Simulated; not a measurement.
In2Rh3S2:
```
In2Rh3S2
1.0
    2.81721     1.62652     4.53476
   -2.81721     1.62652     4.53476
    0.00000    -3.25303     4.53476
In Rh S
2 3 2
Direct
  0.00000   0.00000   0.00000
  0.50000   0.50000   0.50000
  0.00000   0.00000   0.50000
  0.50000   0.00000   0.00000
  0.00000   0.50000   0.00000
  0.71505   0.71505   0.71505
  0.28495   0.28495   0.28495
```

Relaxed with r²SCAN. Special points in fractions of this cell's reciprocal vectors: Γ (0.000, 0.000, 0.000); T (0.500, 0.500, 0.500); H2 (0.748, 0.252, 0.500); H0 (0.500, -0.252, 0.252); L (0.500, 0.000, 0.000); S0 (0.376, -0.376, 0.000); S2 (0.624, 0.000, 0.376); F (0.500, 0.000, 0.500).

Q: List the band energies nearest the Fermi level at these points for the unnamed program at the r²SCAN level (PAW).

A: In eV from the Fermi level; about four levels below and three above (degenerate sets whole), none deeper than 8.9 eV; points with the same levels are listed once.

| k | below | above |
|---|---|---|
| Γ | -0.94 -0.94 -0.56 -0.55 -0.55 | 0.61 1.12 1.12 |
| T | -1.48 -1.48 -1.14 -1.00 -1.00 | 0.61 1.35 1.35 |
| H2 | -1.02 -0.79 -0.60 -0.32 | 1.13 1.39 3.17 |
| L | -1.16 -1.06 -1.01 -0.66 | 0.70 1.56 1.76 |
| S0 | -1.12 -0.64 -0.51 -0.38 | 0.77 1.84 3.22 |
| F | -1.12 -0.87 -0.64 -0.28 | 0.70 2.18 2.69 |

Space group R-3m. The first step of the workflow began from a Materials Project structure, measured or hypothetical; the Crystallography Open Database copy checked does not list it. Whether it is the stable phase at ambient conditions was not checked. The cell was relaxed with r²SCAN under the symmetry of its start; whether a distortion lowers the energy is not shown. The run is not spin-polarised. With an odd number of electrons in the cell and no spin polarisation, the count alone makes it a metal. Scalar-relativistic: spin–orbit coupling is off unless named, which matters more the heavier the elements.

Potentials: the later of the program's two PAW sets.
